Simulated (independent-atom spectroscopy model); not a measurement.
**Lu₂CdS₄: electron backscattering and penetration**

Material: Lu₂CdS₄, density 5.985 g/cm³ (from a cell in the Crystallography Open Database). Monte Carlo simulation with 6000 electron tracks, free-atom Dirac elastic cross sections and the Joy-Luo stopping power; no straggling, secondaries or channelling.

Beam tilt 0° from the normal.

```tsv
beam (keV)	backscatter coefficient	mean exit energy / beam energy	depth holding 99 % of tracks (nm)	median deposition depth (nm)	radius holding 90 % of exits (nm)
5	0.37	0.72	190	55	94
25	0.40	0.74	2300	670	1200
30	0.40	0.74	3000	910	1600
```

Run: 2.0 s of CPU time on 1 thread of Intel(R) Xeon(R) Processor @ 2.60GHz (shared host), peak memory 0.87 GiB.
